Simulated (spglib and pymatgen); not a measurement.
## WSe$_{2}$ structure problem

An unreduced description of a crystal follows.

```
WSe2
1.0
   -4.66745    -6.66279   -14.91055
    2.67534    12.08021    11.63672
    2.16869     1.72927    -1.82075
Se W
4 2
Cartesian
 -0.06423   5.86251  -0.49607
  0.66851   7.73287   2.15309
 -3.00288  -1.63863 -11.12055
  0.93183   3.15380   1.14085
  1.68909   5.56831   1.31286
  0.69304   8.27702  -0.32405
```

### Question
Find the space group, the conventional cell and the occupied Wyckoff positions.

### Answer
Hexagonal, point group -6m2, Pearson symbol hP3; the primitive cell holds 3 atoms. Sites, in one of the equivalent choices of origin:

Space group P-6m2 (No. 187); a = b = 3.318 Å, c = 16.658 Å, α = β = 90.00°, γ = 120.00°

```tsv
atom	site	symmetry	x	y	z
W	1a	-6m2	0.0000	0.0000	0.0000
Se	2h	3m.	0.3333	0.6667	0.0998
```

Structure: Materials Project mp-1023936, relaxed with DFT. (spglib and pymatgen; tolerance 0.01 Å.)
